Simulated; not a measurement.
Crystals of one structure type (bcc (W type)) and one family of elements, relaxed and computed with plane-wave PAW PBE.

```
crystal  K_Hill (GPa)  G_Hill (GPa)
-------  ------------  ------------
Cs                1.9           0.6
Rb                2.8           0.9
K                 3.6             ?
Na                7.8           2.7
```

Task: Fit a straight line to ln G against ln K and predict the withheld value.

Result: Least squares on the 3 shown rows: ln G = 1.07 × ln K + (-1.203), with a scatter below 1 %. For K this gives 1.2. The run itself gave 1.2, the same to the digits shown.

All cells were relaxed under the symmetry of their starts (and spin orders); stability against distortions was not tested throughout. Scalar-relativistic: spin–orbit coupling is off unless named, which matters more the heavier the elements.

Potentials: the later of the program's two PAW sets.
